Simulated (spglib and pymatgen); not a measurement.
**ZnS: one structure**

The cell below is in an arbitrary setting: basis, origin, orientation and order of atoms are not standard.

```xyz
36
Lattice="-2.3910 -55.9434 4.7499 8.9504 55.2708 -4.7926 5.6929 55.7028 -2.8702" Properties=species:S:1:pos:R:3 pbc="T T T"
S      9.5867    47.4549    -3.2780
S     10.8516    59.8321    -3.9157
S     12.1166    72.2092    -4.5535
S      9.6142    69.3425    -4.3800
S      7.3722    25.7865    -2.1614
S      4.8697    22.9198    -1.9879
S      3.1387    -4.9485     1.3411
S      6.7672    41.4855    -2.9446
S      2.5056   -11.1427     1.6603
S      4.7202    10.5257     0.5437
S      8.0327    53.8682    -3.5827
S      3.7712     1.2400     1.0222
S      0.9247   -26.6113     2.4573
S      8.6377    38.1693    -2.7995
S      5.8188    32.2054    -2.4664
S      5.6686    19.8058     0.0656
S      1.5572   -20.4228     2.1385
S      8.9811    63.1483    -4.0608
Zn     8.7443    60.8311    -3.9414
Zn     5.4318    17.4885     0.1850
Zn     1.3209   -22.7344     2.2576
Zn     5.5814    29.8826    -2.3467
Zn     7.7953    51.5454    -3.4630
Zn     3.5343    -1.0772     1.1416
Zn     9.3493    45.1321    -3.1583
Zn    11.8798    69.8920    -4.4341
Zn    10.6148    57.5148    -3.7963
Zn     2.2694   -13.4544     1.7794
Zn     7.1353    23.4693    -2.0420
Zn     0.6879   -28.9286     2.5767
Zn     6.5304    39.1683    -2.8252
Zn     4.4833     8.2084     0.6632
Zn     8.4009    35.8520    -2.6801
Zn     2.9019    -7.2658     1.4605
Zn    10.3258    76.3053    -4.7388
Zn     9.3774    67.0252    -4.2606
```

Q: Determine the space group and list the independent atoms.

A: Trigonal, point group 3m, Pearson symbol hP36; the primitive cell holds 36 atoms. Sites, in one of the equivalent choices of origin:

Space group P3m1 (No. 156); a = 3.807 Å, b = 3.807 Å, c = 56.066 Å, α = 90.00°, β = 90.00°, γ = 120.00°

```csv
atom,site,symmetry,x,y,z
Zn,1a,3m.,0.0000,0.0000,0.1667
Zn,1b,3m.,0.3333,0.6667,0.2222
Zn,1a,3m.,0.0000,0.0000,0.5000
Zn,1c,3m.,0.6667,0.3333,0.5556
Zn,1c,3m.,0.6667,0.3333,0.2778
Zn,1b,3m.,0.3333,0.6667,0.0556
Zn,1b,3m.,0.3333,0.6667,0.6111
Zn,1c,3m.,0.6667,0.3333,0.7778
Zn,1c,3m.,0.6667,0.3333,0.1111
Zn,1b,3m.,0.3333,0.6667,0.4445
Zn,1a,3m.,0.0000,0.0000,0.7222
Zn,1c,3m.,0.6667,0.3333,0.3890
Zn,1c,3m.,0.6667,0.3333,0.9445
Zn,1a,3m.,0.0000,0.0000,0.3333
Zn,1b,3m.,0.3333,0.6667,0.8334
Zn,1a,3m.,0.0000,0.0000,0.0001
Zn,1c,3m.,0.6667,0.3333,0.6667
Zn,1a,3m.,0.0000,0.0000,0.8889
S,1c,3m.,0.6667,0.3333,0.9861
S,1c,3m.,0.6667,0.3333,0.7083
S,1a,3m.,0.0000,0.0000,0.0417
S,1b,3m.,0.3333,0.6667,0.4861
S,1c,3m.,0.6667,0.3333,0.5971
S,1c,3m.,0.6667,0.3333,0.1527
S,1a,3m.,0.0000,0.0000,0.5416
S,1b,3m.,0.3333,0.6667,0.0972
S,1c,3m.,0.6667,0.3333,0.8194
S,1a,3m.,0.0000,0.0000,0.3750
S,1c,3m.,0.6667,0.3333,0.3194
S,1a,3m.,0.0000,0.0000,0.9305
S,1b,3m.,0.3333,0.6667,0.2638
S,1b,3m.,0.3333,0.6667,0.6528
S,1a,3m.,0.0000,0.0000,0.7639
S,1c,3m.,0.6667,0.3333,0.4305
S,1a,3m.,0.0000,0.0000,0.2083
S,1b,3m.,0.3333,0.6667,0.8750
```

Structure: Materials Project mp-557346, relaxed with DFT. (spglib and pymatgen; tolerance 0.01 Å.)
